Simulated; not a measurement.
Formation energies at 0 K from DFT-r²SCAN with PAW potentials, against the elements in the same set-up, with no fitted corrections:

```csv
phase,ΔH_f (eV/atom)
"YGe, Cmcm (Y on 4c, Ge on 4c)",-0.999
"Y5Ge4, Pnma (Pearson symbol oP36)",-1.020
"YGe2, I4_1/amd (Y on 4b, Ge on 8e)",-0.581
```

Q: Is Y5Ge3, P6_3/mcm (Y on 6g, Y on 4d, Ge on 6g) stable against these phases and the elements? Estimate its formation energy too.

A: Its ΔH_f is -0.954 eV/atom. The lowest competing mixture is 0.84 Y5Ge4 + 0.16 Y (fractions of atoms) at -0.860 eV/atom, so it lies 94 meV/atom below it and is stable within this set. The full set behind this holds at least three quarters of the ordered compounds of these elements in the selection from the Crystallography Open Database that was checked; others could change the result.

Standing as an ambient phase not checked: Y5Ge3, P6_3/mcm (Y on 6g, Y on 4d, Ge on 6g); YGe, Cmcm (Y on 4c, Ge on 4c); Y5Ge4, Pnma (Pearson symbol oP36); YGe2, I4_1/amd (Y on 4b, Ge on 8e). All cells were relaxed under the symmetry of their starts (and spin orders); stability against distortions was not tested throughout. Rows with no word on spin ran without spin polarisation. Scalar-relativistic: spin–orbit coupling is off unless named, which matters more the heavier the elements.

Potentials: the later of the program's two PAW sets.

Formation energies count from the lowest solids of the elements computed at the same level, not from gases.
